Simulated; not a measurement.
Structures of Li2MgZn: which is lowest?

Plane-wave DFT with scalar-relativistic PAW potentials, cutoff 420 eV, Γ-centred meshes chosen by cell and gap, Gaussian smearing with energies taken to zero width. Every cell was relaxed (cell and atoms) in a run of its own, within the symmetry of its start. Functional: PBE.

Relaxed structures (starts from databases or built by putting these elements on another compound's sites):
A. R-3m, 4 atoms in the computed cell, a = 2.989 Å, c = 28.651 Å; sites (symmetry × multiplicity) Li 3m × 6, Mg -3m × 3, Zn -3m × 3; start: built
B. P6/mmm, 4 atoms in the computed cell, a = 5.209 Å, c = 5.256 Å; sites (symmetry × multiplicity) Li -6m2 × 2, Mg 6/mmm × 1, Zn 6/mmm × 1; start: built

Q: Rank them by energy. Could pressure change the order?

A:
| structure | group | E − E(lowest) (meV/atom) | V (Å³/atom) | gap on mesh (eV) |
| --- | --- | --- | --- | --- |
| A | R-3m | 0.0 | 18.48 | 0.00 |
| B | P6/mmm | 453 | 30.88 | 0.00 |

A is lowest, 453 meV/atom under B. The lowest is also the densest of these, so pressure wouldn't bring one of the others in at first order. Other structures may lie lower than all of these, and vibrations aren't counted.

Time and hardware: of two timed runs behind this (PBE cell relaxation; inputs of 4 atoms), the shorter took 69 s of wall time and the longer 3.7 min, on one thread of Arm Neoverse V1. The hosts were shared, so the times are rough. The program was a development build.
